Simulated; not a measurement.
The relaxed structure here is a generated cell of ZnSnP2: the first start was made by a random draw of sites in a space group, and the end was not matched to a known phase here, so it may be hypothetical.

One stationary structure of ZnSnP₂. These are PBEsol (plane waves to 420 eV, PAW, scalar-relativistic) values and carry that method's errors.

```cif
data_P4Sn2Zn2
_chemical_formula_sum 'P4 Sn2 Zn2'
_space_group_name_H-M_alt 'P 1'
_space_group_IT_number 1
_cell_length_a 3.96179
_cell_length_b 3.96179
_cell_length_c 12.79547
_cell_angle_alpha 90.000
_cell_angle_beta 90.000
_cell_angle_gamma 120.000
loop_
_space_group_symop_operation_xyz
  'x, y, z'
loop_
_atom_site_label
_atom_site_type_symbol
_atom_site_fract_x
_atom_site_fract_y
_atom_site_fract_z
_atom_site_occupancy
P1 P 0.66667 0.33333 0.06478 1
P2 P 0.33333 0.66667 0.56478 1
P3 P 0.66667 0.33333 0.89127 1
P4 P 0.33333 0.66667 0.39127 1
Sn1 Sn 0.00000 0.00000 0.16549 1
Sn2 Sn 0.00000 0.00000 0.66549 1
Zn1 Zn 0.66667 0.33333 0.36303 1
Zn2 Zn 0.33333 0.66667 0.86303 1
```

Q: Find the space group and the Wyckoff positions (tolerance 0.01 Å).

A: Space group P6₃mc (No. 186); a = b = 3.962 Å, c = 12.795 Å, α = β = 90.00°, γ = 120.00°

```csv
atom,site,symmetry,x,y,z
P,2b,3m.,0.6667,0.3333,0.0648
P,2b,3m.,0.3333,0.6667,0.3913
Sn,2a,3m.,0.0000,0.0000,0.1655
Zn,2b,3m.,0.6667,0.3333,0.3630
```

Q: Give the shortest distances between elements (the closest pairs, up to four, under 3.6 Å).

A: P–P 2.22 Å; P–Zn 2.32 Å; P–Sn 2.63 Å; Sn–Zn 3.41 Å.

```json
{
 "volume_per_atom": "21.74 Å³",
 "density": "4.70 g/cm³",
 "band_gap": "zero (metallic)",
 "Density of states at the Fermi level": "about 0.13 states/eV/atom (0.05 eV Fermi–Dirac broadening, 14×14×4 k-mesh)"
}
```

No spin polarisation in the result.

The run could not lose the symmetry of its start: the end is stationary, and may be a saddle point rather than a minimum.
